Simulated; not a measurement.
Hf3F2 and its competing phases

Computed with DFT PBE, scalar-relativistic, plane waves, PAW. All cells share a 420 eV cutoff and Γ-centred k meshes spaced about 0.3 Å⁻¹ or finer (0.25 for metals, 2π included). No spin polarisation.

Formation energies are uncorrected and refer to the elements' standard structures at the same level (F₂ as a molecule).

Temperature and zero-point effects are left out. Weakly bound directions are ill-defined at this level, which has no dispersion term (Hf3F2 P-3m1). Spin–orbit coupling, which can matter for Hf, is left out.

The competitors are the elements and 1 reference phase of this chemical system (from databases or known types: HfF4), relaxed at the same level; other known phases may be missing.

The candidate was reached from: a cell proposed by chemical analogy.

```
CELL_PARAMETERS angstrom
3.20936 0.00000 0.00000
-1.60468 2.77938 0.00000
0.00000 0.00000 10.49545
ATOMIC_POSITIONS crystal
Hf 0.33333 0.66667 0.23438
Hf 0.66667 0.33333 0.76562
Hf 0.00000 0.00000 0.00000
F 0.66667 0.33333 0.36219
F 0.33333 0.66667 0.63781
```

The lowest competing mixture at this composition:

```json
{"phase": "Hf", "space group": "-", "source": "element", "share of atoms": "0.5000", "ΔE_f (eV/atom)": "-0.0012"}
{"phase": "HfF4", "space group": "C2/c (No. 15)", "source": "Materials Project", "share of atoms": "0.5000", "ΔE_f (eV/atom)": "-3.710"}
```

The lowest database cell of Hf (-0.0012) lies slightly below the reference, hence the non-zero entry.

**Question.** What are the hull's energy here, the candidate's formation energy and its margin?

**Answer.** The hull lies at -1.856 eV/atom, the weighted sum of the last column. The candidate has -1.722 eV/atom, which is 134 meV/atom above it. The candidate matches no cell in the subsets of the Crystallography Open Database and the Materials Project at hand. It is metastable at best. Phonons aren't part of this comparison.
